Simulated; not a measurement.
# BiF3-type PaTl3

Method: PBE+U (U_eff = 3 eV on Pa 5f), scalar-relativistic; collinear spin; PAW, 420 eV, Γ-centred 6×6×3 mesh, 0.05 eV Gaussian smearing. The datasets are the program's generated set soft_2.

```yaml
crystal:
  lattice:
    - [0.00000, 3.88844, 3.88844]
    - [7.77689, 3.88844, 3.88844]
    - [7.77689, 7.77689, 0.00000]
  atoms:
    - { symbol: Pa, position: [0.00000, 0.00000, 0.00000] }
    - { symbol: Tl, position: [0.50000, 0.50000, 0.00000] }
    - { symbol: Tl, position: [0.25000, 0.25000, 0.00000] }
    - { symbol: Tl, position: [0.75000, 0.75000, 0.00000] }
    - { symbol: Pa, position: [0.00000, 0.00000, 0.50000] }
    - { symbol: Tl, position: [0.50000, 0.50000, 0.50000] }
    - { symbol: Tl, position: [0.25000, 0.25000, 0.50000] }
    - { symbol: Tl, position: [0.75000, 0.75000, 0.50000] }
```

The cell came from substitution into a structure type; no database entry of this phase was matched, which doesn't show that none exists.

Magnetic state: antiferromagnetic, site spin moments Pa 1.14, -1.14 μB.

The cell above was scaled in volume, and shape and atoms were relaxed at each volume within its symmetry. Energies are counted from the cell above.

The cell is relaxed to zero pressure at this level.

```json
{"V (Å³/atom)": "27.780", "ΔE (meV/atom)": "14.96", "P from the stress (GPa)": "3.13"}
{"V (Å³/atom)": "28.221", "ΔE (meV/atom)": "7.65", "P from the stress (GPa)": "2.17"}
{"V (Å³/atom)": "28.809", "ΔE (meV/atom)": "1.83", "P from the stress (GPa)": "1.02"}
{"V (Å³/atom)": "29.397", "ΔE (meV/atom)": "0.00", "P from the stress (GPa)": "-0.01"}
{"V (Å³/atom)": "29.985", "ΔE (meV/atom)": "1.72", "P from the stress (GPa)": "-0.92"}
{"V (Å³/atom)": "30.572", "ΔE (meV/atom)": "6.59", "P from the stress (GPa)": "-1.72"}
{"V (Å³/atom)": "31.454", "ΔE (meV/atom)": "19.00", "P from the stress (GPa)": "-2.75"}
{"V (Å³/atom)": "32.336", "ΔE (meV/atom)": "36.65", "P from the stress (GPa)": "-3.59"}
```

Do the energies and the pressures agree? Compare −ΔE/ΔV between neighbouring points (1 meV/Å³ = 0.1602 GPa) with the mean of their pressures.

```csv
interval (Å³/atom),−ΔE/ΔV (GPa),mean P (GPa)
27.78 to 28.22,2.7,2.7
28.22 to 28.81,1.6,1.6
28.81 to 29.40,0.5,0.5
29.40 to 29.98,-0.5,-0.5
29.98 to 30.57,-1.3,-1.3
30.57 to 31.45,-2.3,-2.2
31.45 to 32.34,-3.2,-3.2
```
They differ by 0.03 GPa at most.

What do the two routes give for V0, B0 and B0′?

A third-order Birch–Murnaghan fit of the energies: V0 = 29.39 Å³/atom, B0 = 48 GPa, B0′ = 5.1. A polynomial of P in ln V, with B = −dP/d ln V at P = 0: V0 = 29.39 Å³/atom, B0 = 48 GPa, B0′ = 5.0.

The largest spin moment goes from 1.11 to 1.22 μB along the curve.

B0·V0 = 48.3 GPa × 29.39 Å³ = 8.86 eV/atom sets the scale: near the minimum ΔE ≈ ½ B0 V0 x², with x = V/V0 − 1, and a pressure of 0.5 GPa squeezes the volume by about 1 %. At the ends of the curve: x = −5.5 % predicts 13.4 meV/atom and the run gives 15.0; x = +10.0 % predicts 44.4 meV/atom and the run gives 36.6. The lopsidedness is anharmonic: atoms resist being pushed together more than being pulled apart.

The site moments grow with the volume, as the open shell mixes less with its neighbours.

Open d and f shells can converge to several self-consistent states; this is the one that the run reached. For elements this heavy, spin–orbit coupling would shift levels and gaps; it isn't included here. Site moments are of spin, integrated over atomic spheres. Outside insulating oxides and halides a U of this size tends to overlocalise the f electrons and swell the cell by several per cent or more; the magnetism that it makes in a metal isn't a prediction either.

Cost: 8 of the runs behind this (inputs of 8 atoms) needed 45 s to 3.4 min of wall time each (median 55 s), on 2 threads (processor not recorded). The program was a development build.
